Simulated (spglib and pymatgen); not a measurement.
Space group Pnnm (No. 58); a = 6.311 Å, b = 6.466 Å, c = 4.179 Å, α = β = γ = 90.00°

```csv
atom,site,symmetry,x,y,z
Ca,2a,..2/m,0.0000,0.0000,0.0000
Cl,4g,..m,0.2819,0.3247,0.0000
```

### Question
With the formal charges Ca +2, Cl -1, give the electrostatic site potentials and the Ewald energy per formula unit.

### Answer
Ewald energy -25.15 eV per CaCl2 (-2427 kJ/mol). Potentials: Ca (2a) -15.96 V, Cl (4g) 9.19 V (zero of potential: the cell average). This is the point-charge term alone, without repulsion, polarisation or covalency.

Coordinates from mp-23214 of the Materials Project (computed, not measured). (spglib and pymatgen; tolerance 0.01 Å.)
